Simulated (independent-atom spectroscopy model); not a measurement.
X-ray reflectivity of TaN / Rh / W / Si

Model calculation of the specular X-ray reflectivity by Parratt recursion with Névot-Croce roughness and Henke factors; no beam divergence or background; θ is the grazing angle of incidence, not 2θ. Photon energy 17479.3 eV; layers from the top.

| layer | density (g/cm³) | thickness (nm) | roughness of its top (nm) |
| --- | --- | --- | --- |
| TaN | 13.96 | 3.09 | 0.74 |
| Rh | 11.3 | 38.2 | 0.78 |
| W | 18.26 | 22.8 | 0.24 |
| Si | 2.33 | substrate | 0.94 |

```
θ (°)  log₁₀ R
 0.06    -0.02
 0.07    -0.02
 0.08    -0.03
 0.09    -0.03
  0.1    -0.04
 0.11    -0.04
 0.12    -0.04
 0.13    -0.05
 0.14    -0.06
 0.15    -0.06
 0.16    -0.07
 0.17    -0.08
 0.18    -0.09
 0.19    -0.11
  0.2    -0.15
 0.21    -0.42
 0.22    -0.45
 0.23    -0.46
 0.24    -0.68
 0.25    -0.72
 0.26    -0.69
 0.27    -2.13
 0.28    -1.04
 0.29    -0.97
  0.3    -2.08
 0.31    -1.70
 0.32    -1.36
 0.33    -1.32
 0.34    -2.99
 0.35    -1.62
 0.36    -1.66
 0.37    -1.89
 0.38    -2.18
 0.39    -2.49
  0.4    -1.70
 0.41    -1.93
 0.42    -3.14
 0.43    -2.40
 0.44    -2.43
 0.45    -2.18
```

The reflectivity stays below one half from 0.21° on. Away from its ends the grid shows 7 minima deeper than 0.02 in log₁₀ R, and log₁₀ R is -2.2 at 0.45°. Above the critical angle this step would barely resolve the fastest fringes.
